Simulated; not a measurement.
Input file for the program:

Input:
```yaml
crystal:
  lattice:
    - [3.2100001965, 0.0, 0.0]
    - [-1.6050000983, 2.7799417163, 0.0]
    - [0.0, 0.0, 5.21304]
  atoms:
    - { symbol: Mg, position: [0.3333333333, 0.6666666667, 0.75] }
    - { symbol: Mg, position: [0.6666666667, 0.3333333333, 0.25] }
kpoints:
  mp_grid: { grid: [12, 12, 7] }
hamiltonian:
  xc: r2scan
  dispersion: d4
  pseudopotentials: { kind: paw }
scf:
  occupations: { method: gaussian, width: 0.1 }
relax:
  f_tol: 0.02
  max_steps: 150
  cell: {}
output: { eigenvalues: true }
```

Output (shortened):

```
Pseudopotential: Mg, paw, valence charge 10
Functional definition: r2SCAN
Crystal: 2 atoms, lattice volume = 46.519 Å³
Basis set: ecut = 500 eV, 1165 PW (Γ), exchange–correlation on 96×96×160 points (64 copies of the dense FFT grid, shifted against one another)
Bands: 14, of which v1, the nominal top of the filled ones, is band 10 counted from 1 (9 counted from 0)
Symmetry: 24 space group operations
Space group: P63/mmc (ITA 194), of the structure as read, at distance tolerance 3.6e-5 Å
k-points: 76 of 1008
WARN: dispersion: an atom stands within reach of a switch of its C6 between two reference coordination numbers of its element …
SCF 1 converged in 6 iterations: F = -3852.924544 eV  dr2 = 1.21e-10
relax step   1: F+E_penalty+E_count = -3852.92454418 eV  Δ(F+E_penalty+E_count) = +0.000e0 eV  max|allowed force component| = 3.701e-17 eV/Å  Δτ_max = 0.0000 Å  P = -1.182 GPa  Ω = 46.519 Å³  (6 SCF iters, dr2 threshold 1.00e-7 eV, accepted)
Crystal: 2 atoms, lattice volume = 45.283 Å³
Basis set: ecut = 500 eV, 1117 PW (Γ), exchange–correlation on 96×96×160 points (64 copies of the dense FFT grid, shifted against one another)
WARN: dispersion: an atom stands within reach of a switch of its C6 between two reference coordination numbers of its element …
SCF 2 converged in 4 iterations: F = -3852.872379 eV  dr2 = 8.75e-9
relax step   2: F+E_penalty+E_count = -3852.87237889 eV  Δ(F+E_penalty+E_count) = +5.217e-2 eV  max|allowed force component| = 3.469e-17 eV/Å  Δτ_max = 0.0000 Å  P = -0.357 GPa  Ω = 45.283 Å³  energy of the carried Pulay correction = +2.112e-4 eV  (4 SCF …
Crystal: 2 atoms, lattice volume = 45.843 Å³
Basis set: ecut = 500 eV, 1141 PW (Γ), exchange–correlation on 96×96×160 points (64 copies of the dense FFT grid, shifted against one another)
WARN: dispersion: an atom stands within reach of a switch of its C6 between two reference coordination numbers of its element …
SCF 3 converged in 6 iterations: F = -3852.869747 eV  dr2 = 1.62e-11
relax step   3: F+E_penalty+E_count = -3852.86974691 eV  Δ(F+E_penalty+E_count) = +5.480e-2 eV  max|allowed force component| = 6.939e-18 eV/Å  Δτ_max = 0.0000 Å  P = -0.827 GPa  Ω = 45.843 Å³  energy of the carried Pulay correction = +1.143e-4 eV  (6 SCF …
Crystal: 2 atoms, lattice volume = 46.094 Å³
WARN: dispersion: an atom stands within reach of a switch of its C6 between two reference coordination numbers of its element …
SCF 4 converged in 6 iterations: F = -3852.867819 eV  dr2 = 3.01e-12
relax step   4: F+E_penalty+E_count = -3852.86781881 eV  Δ(F+E_penalty+E_count) = +5.673e-2 eV  max|allowed force component| = 2.313e-17 eV/Å  Δτ_max = 0.0000 Å  P = -1.026 GPa  Ω = 46.094 Å³  energy of the carried Pulay correction = +7.166e-5 eV  (6 SCF …
Crystal: 2 atoms, lattice volume = 46.347 Å³
WARN: dispersion: an atom stands within reach of a switch of its C6 between two reference coordination numbers of its element …
SCF 5 converged in 6 iterations: F = -3852.883416 eV  dr2 = 3.47e-12
relax step   5: F+E_penalty+E_count = -3852.88341577 eV  Δ(F+E_penalty+E_count) = +4.113e-2 eV  max|allowed force component| = 1.619e-17 eV/Å  Δτ_max = 0.0000 Å  P = +93.219 GPa  Ω = 46.347 Å³  energy of the carried Pulay correction = +2.878e-5 eV  (6 SCF …
Crystal: 2 atoms, lattice volume = 46.433 Å³
WARN: dispersion: an atom stands within reach of a switch of its C6 between two reference coordination numbers of its element …
SCF 6 converged in 5 iterations: F = -3852.922959 eV  dr2 = 9.41e-12
relax step   6: F+E_penalty+E_count = -3852.92295865 eV  Δ(F+E_penalty+E_count) = +1.586e-3 eV  max|allowed force component| = 2.082e-17 eV/Å  Δτ_max = 0.0000 Å  P = +16.735 GPa  Ω = 46.433 Å³  energy of the carried Pulay correction = +1.438e-5 eV  (5 SCF …
Crystal: 2 atoms, lattice volume = 46.476 Å³
WARN: dispersion: an atom stands within reach of a switch of its C6 between two reference coordination numbers of its element …
SCF 7 converged in 4 iterations: F = -3852.924695 eV  dr2 = 8.01e-12
relax step   7: F+E_penalty+E_count = -3852.92469460 eV  Δ(F+E_penalty+E_count) = -1.504e-4 eV  max|allowed force component| = 4.395e-17 eV/Å  Δτ_max = 0.0000 Å  P = +1.159 GPa  Ω = 46.476 Å³  energy of the carried Pulay correction = +7.185e-6 eV  (4 SCF iters, accepted)
Crystal: 2 atoms, lattice volume = 46.490 Å³
WARN: dispersion: an atom stands within reach of a switch of its C6 between two reference coordination numbers of its element …
SCF 8 converged in 3 iterations: F = -3852.925827 eV  dr2 = 8.45e-8
relax step   8: F+E_penalty+E_count = -3852.92582702 eV  Δ(F+E_penalty+E_count) = -1.132e-3 eV  max|allowed force component| = 2.544e-17 eV/Å  Δτ_max = 0.0000 Å  P = -0.601 GPa  Ω = 46.490 Å³  energy of the carried Pulay correction = +4.800e-6 eV  (3 SCF …
Crystal: 2 atoms, lattice volume = 46.483 Å³
WARN: dispersion: an atom stands within reach of a switch of its C6 between two reference coordination numbers of its element …
SCF 9 converged in 2 iterations: F = -3852.925881 eV  dr2 = 2.88e-8
relax step   9: F+E_penalty+E_count = -3852.92588074 eV  Δ(F+E_penalty+E_count) = -5.372e-5 eV  max|allowed force component| = 6.939e-18 eV/Å  Δτ_max = 0.0000 Å  P = -0.292 GPa  Ω = 46.483 Å³  energy of the carried Pulay correction = +5.952e-6 eV  (2 SCF …
Crystal: 2 atoms, lattice volume = 46.465 Å³
WARN: dispersion: an atom stands within reach of a switch of its C6 between two reference coordination numbers of its element …
SCF 10 converged in 3 iterations: F = -3852.926146 eV  dr2 = 2.36e-8
relax step  10: F+E_penalty+E_count = -3852.92614625 eV  Δ(F+E_penalty+E_count) = -2.655e-4 eV  max|allowed force component| = 4.395e-17 eV/Å  Δτ_max = 0.0000 Å  P = +0.099 GPa  Ω = 46.465 Å³  energy of the carried Pulay correction = +8.787e-6 eV  (3 SCF …
Crystal: 2 atoms, lattice volume = 46.463 Å³
WARN: dispersion: an atom stands within reach of a switch of its C6 between two reference coordination numbers of its element …
SCF 11 converged in 3 iterations: F = -3852.926173 eV  dr2 = 4.98e-9
relax step  11: F+E_penalty+E_count = -3852.92617287 eV  Δ(F+E_penalty+E_count) = -2.662e-5 eV  max|allowed force component| = 2.082e-17 eV/Å  Δτ_max = 0.0000 Å  P = -0.119 GPa  Ω = 46.463 Å³  energy of the carried Pulay correction = +9.146e-6 eV  (3 SCF …
Crystal: 2 atoms, lattice volume = 46.459 Å³
WARN: dispersion: an atom stands within reach of a switch of its C6 between two reference coordination numbers of its element …
SCF 12 converged in 2 iterations: F = -3852.926175 eV  dr2 = 6.93e-9
relax step  12: F+E_penalty+E_count = -3852.92617507 eV  Δ(F+E_penalty+E_count) = -2.204e-6 eV  max|allowed force component| = 3.701e-17 eV/Å  Δτ_max = 0.0000 Å  P = +0.021 GPa  Ω = 46.459 Å³  energy of the carried Pulay correction = +9.720e-6 eV  (2 SCF …
Crystal: 2 atoms, lattice volume = 46.459 Å³
WARN: dispersion: an atom stands within reach of a switch of its C6 between two reference coordination numbers of its element …
SCF 13 converged in 4 iterations: F = -3852.926162 eV  dr2 = 3.38e-12
relax step  13: F+E_penalty+E_count = -3852.92616233 eV  Δ(F+E_penalty+E_count) = +1.275e-5 eV  max|allowed force component| = 1.619e-17 eV/Å  Δτ_max = 0.0000 Å  P = +0.021 GPa  Ω = 46.459 Å³  stress off target by 2.14e-2 GPa  SCF on the basis re-selected at …
dispersion: the relaxed geometry stands within reach of a switch of an atom's C6, across which e_disp changes (each atom's share, over what another start of …
SCF converged after 4 iterations
Stability not checked: this state was not tested for a lower state beside it, because too few of the mixer's solves of this state at the end of the SCF gave a …
Free energy (F): -3852.926162 eV
Harris-Foulkes:  -3852.926162 eV  (|F-HF|=9.09e-13)
Internal energy: -3852.922828 eV  (E = F + TS)
E sigma→0 (E₀):  -3852.924495 eV
Entropy (-TS):   -0.003334 eV (-1.667 meV/atom)
Fermi energy:    5.499987 eV
--- Per-component energies (eV) ---
  E_band       = -745.714247
  E_kinetic    = 148.377456
  E_local      = -3252.875139  (includes V_loc(G=0)·N_el)
  E_nonlocal   = 191.723197
  E_hartree    = 1162.699997
  E_xc         = -52.610448
  E_vxc        = -76.392160  (∫ρ·V_xc dr)
  E_paw        = -592.638003  (= ΣΔE_a)
  E_vpaw       = -86.941636  (= ΣTr[D̂ρ^β])
  E_aug_tail   = -0.000003  (compensation charges beyond the density's cutoff)
  E_vtau       = 4.994053  (kinetic-family band-sum trace: ∫τ·v_τ [+ j·A + Jᵃ·Aᵃ] dr)
  E_ewald      = -1457.434199
  E_disp       = -0.113270  (pairwise vdW)
  E_core_change = -0.052416  (= ΣΔE_core)
  E_smearing   = -0.003334  (= −TS)
  E_closure    =  0.000000  (closes the sum)
  Σ components = -3852.926162   (vs F -3852.926162, Δ=0.00e0)
--- Forces (eV/Å), atoms counted from 1 ---
  atom   1  Mg     0.00000000     0.00000000     0.00000000
  atom   2  Mg     0.00000000     0.00000000     0.00000000
  max |Σ_I F_I| component: 4.63e-18 eV/Å
--- Stress (GPa, compression-positive) ---
        0.020766       0.000000       0.000000
        0.000000       0.020766       0.000000
        0.000000       0.000000       0.021438
  P = ⅓ Tr σ = 0.0210 GPa (0.210 kbar)
--- Band table (eV; the first three rows and the last of 76) ---
  k-point 0: bands = ["-73.4520", "-73.4488", "-38.5667", "-38.5378", "-38.5378", "-38.5323", "-38.5323", "-38.5319", "-1.7674", "3.7909", "4.5538", "16.9772", "16.9772", "17.0893"]
  k-point 1: bands = ["-73.4518", "-73.4490", "-38.5650", "-38.5375", "-38.5375", "-38.5337", "-38.5326", "-38.5326", "-1.6431", "2.5861", "5.9724", "17.0729", "17.0729", "17.1701"]
  k-point 2: bands = ["-73.4514", "-73.4494", "-38.5602", "-38.5385", "-38.5368", "-38.5368", "-38.5333", "-38.5333", "-1.2712", "1.2861", "7.9137", "14.8610", "17.3422", "17.3422"]
  k-point 75: bands = ["-73.4485", "-73.4485", "-38.5586", "-38.5586", "-38.5521", "-38.5497", "-38.5384", "-38.5384", "5.6280", "5.6280", "5.7823", "6.5955", "7.4662", "7.4662"]
--- Relaxed structure (12 steps of the walk, 7 accepted, 1 SCFs on fresh bases) ---
  F+E_penalty+E_count = -3852.92616233 eV   max|allowed force component| = 1.619e-17 eV/Å   (the final SCF, on the basis selected at the relaxed cell)
  cell:  # Å, volume = 46.4591 Å³
    - [3.2282035763508055, 2.9031223393063325e-11, 0.0]
    - [-1.6141017882005444, 2.7957063056930593, 0.0]
    - [0.0, 0.0, 5.147765302049287]
  atoms:
    - { symbol: Mg, position: [0.3333333333333333, 0.6666666666666666, 0.75] }
    - { symbol: Mg, position: [0.6666666666666666, 0.3333333333333333, 0.24999999999999997] }
```

Cost: about 110 core-seconds (a rough figure) on shared cores.

Space group P6_3/mmc (hcp (Mg type)). The cell was relaxed with r²SCAN+D4 under the symmetry of its start. The pairwise dispersion correction was not fitted to metals, and here it fails: as the cell shrinks, D4 switches the C6 of Mg between two reference coordination numbers, which raises the energy by about 0.05 eV and sends the pressure to +93 GPa at step 5. The relaxation ends at the foot of this step, so the final volume and c/a are set by the switch and are no sound prediction of magnesium's equilibrium cell.

Potentials: the later of the program's two PAW sets.

The program is a plane-wave DFT code.
